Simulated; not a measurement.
### Question
Band gap from LDA minus that from PBE (eV), each on its own relaxed cell (plane waves, PAW; no spin–orbit coupling, no Hubbard U), over 36 phases of the class «layered and molecular crystals»: what sign and size do you expect?

### Answer
Mean -0.50 eV, median -0.52 eV, mean absolute 0.50 eV; eight in ten lie between -0.77 and -0.17 eV, and 3 % are above zero.

Some cases that may be named, with their rank among the 36 from the lowest: HgS, P3_221 (Hg on 3a, S on 3b) -0.85 eV (rank 2); SiSe2, Ibam (Se on 8j, Si on 4a) -0.85 eV (rank 3); PbI2, CdI2 type -0.53 eV (rank 16); SnS2, CdI2 type -0.52 eV (rank 19); ZrSe2, CdI2 type -0.42 eV (rank 21); BN, P6_3/mmc (B on 2c, N on 2d) -0.35 eV (rank 24).

The phases are those computed here (of each formula those with measured values and the lowest at some level), not a balanced benchmark, and neither functional is the truth. Pairs that end in unlike spin orders or unlike minima (c/a over 6 % apart, 30 % for weakly bound crystals), magnets with 4f shells, solids of gases and phases set aside for tests are left out.

Relaxed far from the usual cell of the phase: HgS, P3_221 (Hg on 3a, S on 3b) with PBE; SiSe2, Ibam (Se on 8j, Si on 4a) with PBE; SnS2, CdI2 type with PBE; PbI2, CdI2 type with PBE; BN, P6_3/mmc (B on 2c, N on 2d) with PBE. Weakly bound layers, chains or molecules computed without a dispersion correction, so cells and soft constants are ill determined: HgS, P3_221 (Hg on 3a, S on 3b) with LDA; HgS, P3_221 (Hg on 3a, S on 3b) with PBE; SiSe2, Ibam (Se on 8j, Si on 4a) with LDA; SiSe2, Ibam (Se on 8j, Si on 4a) with PBE; SnS2, CdI2 type with LDA; SnS2, CdI2 type with PBE; PbI2, CdI2 type with LDA; PbI2, CdI2 type with PBE; ZrSe2, CdI2 type with LDA; ZrSe2, CdI2 type with PBE; BN, P6_3/mmc (B on 2c, N on 2d) with LDA; BN, P6_3/mmc (B on 2c, N on 2d) with PBE. All cells were relaxed under the symmetry of their starts (and spin orders); stability against distortions was not tested throughout. Named crystals with no word on spin ran without spin polarisation. Spin–orbit coupling is left out wherever it is not named.

Potentials: the later of the program's two PAW sets.

The program is a plane-wave DFT code.
